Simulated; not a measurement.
Formation energies at 0 K from DFT-PBE with PAW potentials, against the elements in the same set-up, with no fitted corrections:

```
phase                                        ΔH_f (eV/atom)
-------------------------------------------  --------------
Sn3Ge, P-4m2 (Ge on 1a, Sn on 2g, Sn on 1c)           0.034
SnGe3, P-4m2 (Ge on 2g, Ge on 1a, Sn on 1c)           0.041
```

**Question.** Is SnGe, Pmma (Ge on 2e, Sn on 2f) stable against these phases and the elements? Estimate its formation energy too.

**Answer.** Its ΔH_f is 0.060 eV/atom. The lowest competing mixture is 0.50 Ge + 0.50 Sn (fractions of atoms) at 0.000 eV/atom, so it lies 60 meV/atom above it and would decompose. The full set behind this holds at least three quarters of the ordered compounds of these elements in the selection from the Crystallography Open Database that was checked; others could change the result.

Typed or built starts, not in the databases checked: SnGe, Pmma (Ge on 2e, Sn on 2f); Sn3Ge, P-4m2 (Ge on 1a, Sn on 2g, Sn on 1c); SnGe3, P-4m2 (Ge on 2g, Ge on 1a, Sn on 1c). All cells were relaxed under the symmetry of their starts (and spin orders); stability against distortions was not tested throughout. Spin–orbit coupling is left out wherever it is not named.

Potentials: the earlier of the program's two PAW sets.

Formation energies count from the lowest solids of the elements computed at the same level, not from gases.
